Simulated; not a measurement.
A starting guess for Cl:

```
CELL_PARAMETERS angstrom
      3.12000    -2.24000     0.00000
      3.12000     2.24000     0.00000
      0.00000     0.00000     8.26000
ATOMIC_POSITIONS crystal
  Cl 0.63000 0.37000 0.40000
  Cl 0.87000 0.13000 0.90000
  Cl 0.13000 0.87000 0.10000
  Cl 0.37000 0.63000 0.60000
```

Q: What pressure and largest force component does DFT-r²SCAN+D4 with PAW potentials find here?

A: -1.2 GPa and 0.23 eV/Å.

Q: Cell and atoms are relaxed under the start's symmetry. What changes?

A: The volume shrinks by 7.9 % and the energy changes by -12 meV/atom; space group Cmce. Structure at the end of this first relaxation, on a coarse k-mesh:
```
CELL_PARAMETERS angstrom
      3.18495    -2.03783     0.00000
      3.18495     2.03783     0.00000
      0.00000     0.00000     8.19191
ATOMIC_POSITIONS crystal
  Cl 0.62197 0.37803 0.39324
  Cl 0.87803 0.12197 0.89324
  Cl 0.12197 0.87803 0.10676
  Cl 0.37803 0.62197 0.60676
```

The cell was relaxed with r²SCAN+D4 under the symmetry of its start. The substance is a gas or liquid at ambient conditions; this is its low-temperature solid.

Potentials: the later of the program's two PAW sets.
